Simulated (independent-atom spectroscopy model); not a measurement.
# HoSiRu: electron backscattering and penetration

Material: HoSiRu, density 9.259 g/cm³ (from a DFT-relaxed cell). Monte Carlo simulation with 6000 electron tracks, free-atom Dirac elastic cross sections and the Joy-Luo stopping power; no straggling, secondaries or channelling.

Beam tilt 45° from the normal.

| beam (keV) | backscatter coefficient | mean exit energy / beam energy | depth holding 99 % of tracks (nm) | median deposition depth (nm) | radius holding 90 % of exits (nm) |
| --- | --- | --- | --- | --- | --- |
| 5 | 0.47 | 0.75 | 110 | 30 | 64 |
| 7 | 0.48 | 0.76 | 190 | 50 | 110 |
| 25 | 0.50 | 0.78 | 1400 | 390 | 790 |

Run: 1.2 s of CPU time on 1 thread of Intel(R) Xeon(R) Processor @ 2.60GHz (shared host), peak memory 0.87 GiB.
